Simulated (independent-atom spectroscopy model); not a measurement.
# X-ray reflectivity of PbS / Ti / Bi₂Se₃ / InP

Simulated: specular X-ray reflectivity by Parratt recursion with Névot-Croce roughness and Henke factors; no beam divergence or background; θ is the grazing angle of incidence, not 2θ. Photon energy 8047.8 eV; layers from the top.

```
 layer  density (g/cm³)  thickness (nm)  roughness of its top (nm)
   PbS             7.25            4.87                       0.36
    Ti             4.05            9.47                       0.16
Bi₂Se₃             6.33            38.1                       0.24
   InP             4.81       substrate                       0.72
```

(θ (°), log₁₀ R): (0.070, -0.02), (0.090, -0.02), (0.110, -0.03), (0.130, -0.04), (0.150, -0.04), (0.170, -0.05), (0.190, -0.06), (0.210, -0.07), (0.230, -0.09), (0.250, -0.11), (0.270, -0.15), (0.290, -0.22), (0.310, -0.45), (0.330, -1.04), (0.350, -0.85), (0.370, -0.75), (0.390, -0.80), (0.410, -0.88), (0.430, -0.92), (0.450, -1.07), (0.470, -1.22), (0.490, -1.30), (0.510, -1.46), (0.530, -1.64), (0.550, -1.66), (0.570, -1.72), (0.590, -1.83), (0.610, -1.83), (0.630, -1.80), (0.650, -1.87), (0.670, -1.97), (0.690, -2.00), (0.710, -2.04), (0.730, -2.18), (0.750, -2.37), (0.770, -2.47), (0.790, -2.58), (0.810, -2.83), (0.830, -3.11), (0.850, -3.12)

The reflectivity stays below one half from 0.31° on. Away from its ends the grid shows 2 minima deeper than 0.02 in log₁₀ R, and log₁₀ R is -3.1 at 0.85°.
